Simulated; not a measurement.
A starting guess for Nb:

```xyz
1
Lattice="-1.5622 1.5622 1.8746 1.5622 -1.5622 1.8746 1.5622 1.5622 -1.8746" Properties=species:S:1:pos:R:3 pbc="T T T"
Nb     0.0000     0.0000     0.0000
```

### Question
What pressure does PBE (plane waves, PAW) find here?

### Answer
0.6 GPa.

### Question
Cell and atoms are relaxed under the start's symmetry. What changes?

### Answer
The volume shrinks by 0.8 % and the energy changes by -142 meV/atom; the cell ends almost exactly body-centred cubic (Im-3m within a loose tolerance, strictly still I4/mmm). Structure at the end of this relaxation, on a 15×15×15 k-mesh:
```xyz
1
Lattice="-1.6556 1.6556 1.6563 1.6556 -1.6556 1.6563 1.6556 1.6556 -1.6563" Properties=species:S:1:pos:R:3 pbc="T T T"
Nb     0.0000     0.0000     0.0000
```

The PBE relaxation was held to the tetragonal symmetry of its start, which allows the cubic cell as a special case. The run is not spin-polarised.

Potentials: the earlier of the program's two PAW sets.
